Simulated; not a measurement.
### Question
Free-standing sheets of C2N, holey C2N-type layer and CrGe2N4, MA2Z4 (prismatic core, outer Z over the empty site)-type layer are relaxed with PBE in a plane-wave PAW code. Aligned at the vacuum level, what band offsets and what type of junction result?

### Answer
C2N: VBM -6.10, CBM -4.39 eV; CrGe2N4: VBM -5.75, CBM -5.65 eV. Valence offset 0.35 eV (CrGe2N4 higher), conduction offset 1.26 eV (CrGe2N4 lower): type I (straddling).

Mismatch of the primitive lattice constants: 8.321 against 2.964 Å, 180.7 %.

Natural alignment of Kohn–Sham levels: no interface dipole, strain or quasiparticle shift.

Began spin-polarised and lost the moments: CrGe2N4, MA2Z4 (prismatic core, outer Z over the empty site)-type layer. All cells were relaxed under the symmetry of their starts (and spin orders); stability against distortions was not tested throughout. Spin–orbit coupling is left out wherever it is not named. Constructed layers (a layer type filled with these elements): CrGe2N4, MA2Z4 (prismatic core, outer Z over the empty site)-type layer.

Potentials: the later of the program's two PAW sets.

Edges and masses are those of Kohn–Sham bands, whose gap is no quasiparticle gap.
